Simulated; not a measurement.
WO₃:
```cif
data_O6W2
_chemical_formula_sum 'W2 O6'
_space_group_name_H-M_alt 'P 1'
_space_group_IT_number 1
_cell_length_a 5.31463
_cell_length_b 5.31463
_cell_length_c 3.93287
_cell_angle_alpha 90.000
_cell_angle_beta 90.000
_cell_angle_gamma 90.000
loop_
_space_group_symop_operation_xyz
  'x, y, z'
loop_
_atom_site_label
_atom_site_type_symbol
_atom_site_fract_x
_atom_site_fract_y
_atom_site_fract_z
_atom_site_occupancy
W1 W 0.50000 0.00000 0.93560 1
W2 W 0.00000 0.50000 0.06440 1
O1 O 0.50000 0.00000 0.48942 1
O2 O 0.00000 0.50000 0.51058 1
O3 O 0.25000 0.25000 0.00000 1
O4 O 0.25000 0.75000 0.00000 1
O5 O 0.75000 0.75000 0.00000 1
O6 O 0.75000 0.25000 0.00000 1
```

Relaxed with the unnamed program at the PBEsol level (PAW). Indices refer to the conventional cell of P4/nmm, a = 5.3146 Å, b = 5.3146 Å, c = 3.9329 Å, α = 90.00°, β = 90.00°, γ = 90.00°.

Problem. Simulate the powder diffraction pattern (Co Kα, λ = 1.79026 Å; lines above 1 %) up to 2θ = 90°.

Solution. Simulated powder pattern, Co Kα, λ = 1.79026 Å (kinematic, ideal powder, no thermal factors, no anomalous dispersion; the 30 strongest lines at most, above 1 %, up to 2θ = 90°):

| 2θ (°) | d (Å) | I/Imax (%) | hkl |
|---|---|---|---|
| 26.31 | 3.933 | 48 | (001) |
| 27.56 | 3.758 | 100 | (110) |
| 32.90 | 3.161 | 16 | (101) |
| 38.47 | 2.717 | 49 | (111) |
| 39.37 | 2.657 | 28 | (200) |
| 47.98 | 2.202 | 17 | (201) |
| 52.21 | 2.034 | 9.4 | (211) |
| 54.16 | 1.966 | 6.1 | (002) |
| 56.90 | 1.879 | 19 | (220) |
| 58.07 | 1.844 | 12 | (102) |
| 61.83 | 1.742 | 11 | (112) |
| 63.74 | 1.695 | 17 | (221) |
| 64.36 | 1.681 | 20 | (310) |
| 67.31 | 1.615 | 2.3 | (301) |
| 68.98 | 1.581 | 5.4 | (202) |
| 70.79 | 1.545 | 19 | (311) |
| 72.43 | 1.515 | 13 | (212) |
| 80.86 | 1.380 | 2.9 | (321) |
| 82.43 | 1.359 | 7.1 | (222) |
| 84.71 | 1.329 | 6.1 | (400) |
| 85.70 | 1.316 | 4.5 | (302) |
| 88.96 | 1.278 | 8.9 | (312) |
| 89.38 | 1.273 | 6.7 | (103) |

The first step of the workflow began from a Materials Project structure, measured or hypothetical; the Crystallography Open Database files this formula in space group No. 129, but the cells were not matched. Whether it is the stable phase at ambient conditions was not checked. The cell was relaxed with PBEsol under the symmetry of its start; whether a distortion lowers the energy is not shown. The run is not spin-polarised. No Hubbard U is applied. Scalar-relativistic: spin–orbit coupling is off unless named, which matters more the heavier the elements.

Potentials: the later of the program's two PAW sets.
